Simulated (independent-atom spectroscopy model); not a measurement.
## BaYMnCuO₅: ion backscattering

Material: BaYMnCuO₅, density 5.854 g/cm³ (from a DFT-relaxed cell). Calculated for a thin film: kinematic factor at the mean atomic weight, Rutherford cross section in the laboratory frame with L'Ecuyer screening, area = atoms × cross section. Energy loss, isotope splitting and nuclear resonances are left out, resolution is ideal, and atoms about as light as the ion give no peak.

Conditions: 0.3 MeV ¹H ions, scattering angle 165°.

```tsv
energy (keV)	assignment	relative intensity	kinematic factor	cross section (b/sr)
234.1	O	10.5	0.7805	0.944
279.1	Mn	20.4	0.9304	9.19
281.9	Cu	27.4	0.9396	12.3
286.9	Y	49.2	0.9564	22.2
291.5	Ba	100.0	0.9716	45.1
```

Q: How do the shares of the listed intensity compare with the atomic fractions?

A: Ba: 48.2 % of the intensity, 11.1 % of the atoms; Y: 23.7 % of the intensity, 11.1 % of the atoms; Cu: 13.2 % of the intensity, 11.1 % of the atoms; Mn: 9.8 % of the intensity, 11.1 % of the atoms; O: 5.0 % of the intensity, 55.6 % of the atoms. The Rutherford cross section grows roughly as Z².
